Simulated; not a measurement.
Task: Monolayer RuF2 (1H MX2-type, P-6m2 in the vacuum cell, 3 atoms) is relaxed with the unnamed program at the PBE level (PAW). What in-plane lattice and thickness result?

Result: a = 3.101 Å; 2.75 Å between the outermost nuclei.

Band gap: 0.75 eV (indirect). Valence-band maximum: at K. Conduction-band minimum: at Γ. Ionisation potential (Kohn–Sham): 7.23 eV. Electron affinity (Kohn–Sham): 6.48 eV. Electron effective mass, in the valley at Γ: band 1: 2.7 mₑ; band 2: 2.0 mₑ. Magnetic order: ferromagnetic. Net moment: 1.33 μB per atom.

The layer was typed in or built on a layer type; whether it exists free-standing was not checked. The PBE relaxation kept the symmetry of its start; whether a distortion lowers the energy is not shown. Magnetic state: ferromagnetic, chosen from 2 collinear starts compared on coarse meshes (ties went to the first, and starts can fall back to one state), not a proven ground state. No Hubbard U is applied. Scalar-relativistic: spin–orbit coupling is off unless named, which matters more the heavier the elements.

Potentials: the later of the program's two PAW sets.
